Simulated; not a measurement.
According to r²SCAN (plane waves, PAW), AlAs in the wurtzite structure (P6_3mc) relaxes to a = 4.006 Å, c = 6.588 Å. Al has 4 nearest neighbours from 2.46 Å (tetrahedral); As has 4 nearest neighbours from 2.46 Å (tetrahedral).

It is gapped at this level: 2.12 eV (indirect). The valence maximum lies at Γ and the conduction minimum on the L–M line, 26 % of the way from L (6 equivalent valleys). Electrons at the band edge weigh 0.19, 0.23, 4.6 mₑ (principal values).

An equation-of-state fit gives a bulk modulus of 75.6 GPa. The relaxed-ion elastic constants in GPa are C11 = 140, C12 = 50.9, C13 = 34.8, C33 = 161, C44 = 35.8. The elastic constants imply a Debye temperature near 401 K.

The cell is a constructed one: a structure type filled with these elements; the Crystallography Open Database copy checked does not list it. It is not the phase usual at ambient conditions (space group No. 216). The r²SCAN relaxation kept the symmetry of its start; whether a distortion lowers the energy is not shown. Scalar-relativistic: spin–orbit coupling is off unless named, which matters more the heavier the elements.

Potentials: the later of the program's two PAW sets.
